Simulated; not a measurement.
## CaIr2: reading a single point

```
CELL_PARAMETERS angstrom
0.00000 3.72727 3.72727
3.72727 0.00000 3.72727
3.72727 3.72727 0.00000
ATOMIC_POSITIONS crystal
Ir 0.62500 0.62500 0.62500
Ir 0.12500 0.62500 0.62500
Ir 0.62500 0.62500 0.12500
Ir 0.62500 0.12500 0.62500
Ca 0.00000 0.00000 0.00000
Ca 0.25000 0.25000 0.25000
```

Single point with r2SCAN, no spin polarisation. Cutoff 500 eV, PAW datasets, 8×8×8 Γ-centred k mesh, fermi-dirac filling (width 0.0749 eV).

- Formation energy: -0.51 eV an atom against the elements' usual phases (free molecules for gases, crystals otherwise, with no correction for O₂ or N₂), so it is bound against them; other compounds may still compete. Relaxing would lower it.
- Charges: Bader charges in e: Ca +1.36, Ir -0.68. In the mean Ca gives up most and Ir takes most.
- Electronic structure: It is a metal, with about 4.7 states/eV a cell as the mean within 0.25 eV of the Fermi level, mostly Ir d (92 %).
- Stress: The pressure is 5.7 GPa (compression positive), so with the atoms held at these fractions the cell would first expand.

Origin: a known structure type with other elements, at an estimated volume, so it need not be a known compound.

Run time: the run behind this (6 atoms in its input) took 49 s (wall time) on one thread (processor not recorded). The program was a development build.
